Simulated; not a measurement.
Input file for the program:

Input:
```yaml
crystal:
  lattice:
    - [0.0, 2.7167500026, 2.7167500026]
    - [2.7167500026, 0.0, 2.7167500026]
    - [2.7167500026, 2.7167500026, 0.0]
  atoms:
    - { symbol: Si, position: [0.5, 0.5, 0.5] }
    - { symbol: Si, position: [0.75, 0.75, 0.75] }
kpoints:
  mp_grid: { grid: [9, 9, 9] }
  band_path:
    path:
      - [[0.0, 0.0, 0.0], [0.5, 0.0, 0.5], [0.625, 0.25, 0.625]]  # Γ-X-U
      - [[0.375, 0.375, 0.75], [0.0, 0.0, 0.0], [0.5, 0.5, 0.5], [0.5, 0.25, 0.75], [0.5, 0.0, 0.5]]  # K-Γ-L-W-X
      - [VBM, CBM]
    npoints: 18
basis: { xc_grid: 2 }
hamiltonian:
  xc: pbesol
  pseudopotentials: { paw: { folder: ./paw }, kind: paw }
scf:
  n_extra_bands: 8
  convergence: { dr2_threshold: 0.0000000001 }
  occupations: { method: fixed }
checkpoint: { write: static.run }
output:
  forces: true
  stress: true
  eigenvalues: true
  cutoff_correction: 700 eV
  dos:
    e_range: [-15.0, 12.0]
    de: 0.05
    nscf_kmesh: { grid: [13, 13, 13] }
    projected: { site_lists: { cell: [Si] } }
```

Output (shortened):

```
Pseudopotential: Si, paw, valence charge 4
Functional definition: PBEsol
Crystal: 2 atoms, lattice volume = 40.103 Å³
Basis set: ecut = 420 eV, 749 PW (Γ), exchange–correlation on 54×54×54 points (8 copies of the dense FFT grid, shifted against one another)
Bands: 12, of which v1, the nominal top of the filled ones, is band 4 counted from 1 (3 counted from 0)
Symmetry: 48 space group operations
Space group: Fd-3m (ITA 227), of the structure as read, at distance tolerance 3.4e-5 Å
k-points: 35 of 729
SCF iter   1: F=—  HF=-1243.204015 eV  |F-HF|=—  |Δ(HF+E_count)|=         —  Δρ=4.58e-2  dr2=7.48e-1  ethr=3.10e-3  ⟨swp⟩=4.4  Hψ=2439  notcnv=0  defer=197
preconditioner: auto → none
SCF iter   2: F=—  HF=-1243.015375 eV  |F-HF|=—  |Δ(HF+E_count)|=   1.89e-1  Δρ=1.97e-2  dr2=1.20e-1  ethr=3.10e-3  ⟨swp⟩=1.6  Hψ=736  notcnv=0  defer=201
SCF iter   3: F=—  HF=-1242.986499 eV  |F-HF|=—  |Δ(HF+E_count)|=   2.89e-2  Δρ=1.48e-3  dr2=5.67e-4  ethr=1.49e-3  ⟨swp⟩=2.1  Hψ=380  notcnv=0  defer=196
SCF iter   4: F=—  HF=-1242.986822 eV  |F-HF|=—  |Δ(HF+E_count)|=   3.24e-4  Δρ=2.41e-4  dr2=1.40e-5  ethr=7.08e-6  ⟨swp⟩=2.0  Hψ=523  notcnv=0  defer=205
SCF iter   5: F=—  HF=-1242.986823 eV  |F-HF|=—  |Δ(HF+E_count)|=   7.09e-7  Δρ=2.60e-5  dr2=3.20e-7  ethr=1.74e-7  ⟨swp⟩=2.4  Hψ=455  notcnv=0  defer=151
SCF iter   6: F=—  HF=-1242.986822 eV  |F-HF|=—  |Δ(HF+E_count)|=   9.27e-7  Δρ=2.50e-6  dr2=3.18e-9  ethr=4.00e-9  ⟨swp⟩=2.0  Hψ=456  notcnv=0  defer=131
SCF iter   7: F=-1242.986822 eV  HF=-1242.986822 eV  |F-HF|=5.23e-12  |Δ(HF+E_count)|=   1.03e-9  Δρ=1.32e-7  dr2=1.19e-11  ethr=1.25e-12  ⟨swp⟩=11.7  Hψ=3270  notcnv=0
SCF 1 converged in 7 iterations: F = -1242.986822 eV  dr2 = 1.19e-11
NSCF: frozen V_eff on 16 k-points
NSCF: frozen V_eff on 16 k-points
NSCF: frozen V_eff on 16 k-points
NSCF: frozen V_eff on 13 k-points
NSCF: frozen V_eff on 3 k-points
NSCF: frozen V_eff on 13 k-points
NSCF: frozen V_eff on 11 k-points
NSCF: frozen V_eff on 7 k-points
NSCF: frozen V_eff on 10 k-points
NSCF: frozen V_eff on 9 k-points
NSCF: frozen V_eff on 2 k-points
NSCF: frozen V_eff on 11 k-points
NSCF: frozen V_eff on 4 k-points
NSCF: frozen V_eff on 6 k-points
NSCF: frozen V_eff on 4 k-points
NSCF: frozen V_eff on 6 k-points
NSCF: frozen V_eff on 4 k-points
NSCF: frozen V_eff on 4 k-points
NSCF: frozen V_eff on 2 k-points
NSCF: frozen V_eff on 129 k-points
NSCF: frozen V_eff on 84 k-points
SCF converged after 7 iterations
Free energy (F): -1242.986822 eV
Harris-Foulkes:  -1242.986822 eV  (|F-HF|=5.23e-12)
Internal energy: -1242.986822 eV  (E = F + TS)
E sigma→0 (E₀):  -1242.986822 eV
Estimated correction to a cutoff of 700 eV: -0.000747 eV
Fermi energy:    6.156820 eV
--- Per-component energies (eV) ---
  E_band       = 8.591029
  E_kinetic    = 80.987881
  E_local      = -48.891872  (includes V_loc(G=0)·N_el)
  E_nonlocal   = 45.841635
  E_hartree    = 14.658699
  E_xc         = -111.719066
  E_vxc        = -95.461347  (∫ρ·V_xc dr)
  E_paw        = -995.513251  (= ΣΔE_a)
  E_vpaw       = -3.202718  (= ΣTr[D̂ρ^β])
  E_aug_tail   = 0.000075  (compensation charges beyond the density's cutoff)
  E_ewald      = -228.414045
  E_core_change = 0.063121  (= ΣΔE_core)
  E_smearing   =  0.000000  (= −TS)
  E_closure    =  0.000000  (closes the sum)
  Σ components = -1242.986822   (vs F -1242.986822, Δ=0.00e0)
  [band-id]    e_kinetic+e_local+e_nonlocal+2·e_hartree+e_vxc+e_vpaw+e_augmentation_tail = 8.591052   (vs E_band 8.591029, Δ=2.26e-5)
--- Forces (eV/Å), atoms counted from 1 ---
  atom   1  Si     0.00000000     0.00000000     0.00000000
  atom   2  Si     0.00000000     0.00000000     0.00000000
  max |Σ_I F_I| component: 1.85e-17 eV/Å
--- Stress (GPa, compression-positive) ---
       -0.000029       0.000000       0.000000
        0.000000      -0.000029       0.000000
        0.000000       0.000000      -0.000029
  P = ⅓ Tr σ =  0.0000 GPa ( 0.000 kbar)
--- Band table (eV; the first three rows and the last of 35) ---
  k-point 0: bands = ["-5.8229", "6.1568", "6.1568", "6.1568", "8.6757", "8.6757", "8.6757", "9.4500", "13.8508", "13.8508", "13.8580", "17.2464"]
  k-point 1: bands = ["-5.6612", "4.7997", "5.9164", "5.9164", "8.6419", "9.0279", "9.0279", "10.5648", "13.4176", "13.4176", "14.5211", "16.7359"]
  k-point 2: bands = ["-5.1855", "2.7140", "5.4899", "5.4899", "8.2174", "9.5541", "9.5541", "12.5173", "13.1807", "13.1807", "15.0341", "17.2680"]
  k-point 34: bands = ["-2.0981", "-0.9374", "2.0529", "2.7029", "9.9278", "10.0031", "10.7312", "12.4636", "15.5305", "16.9694", "18.7681", "20.1207"]
```

Cost: very roughly 11 core-seconds on shared cores.

The PBEsol relaxation kept the symmetry of its start.

Potentials: the earlier of the program's two PAW sets. The files were generated under PBE; for other functionals the program regenerates the frozen cores, and for LDA and PBEsol the local potential too.

The program is a plane-wave DFT code.
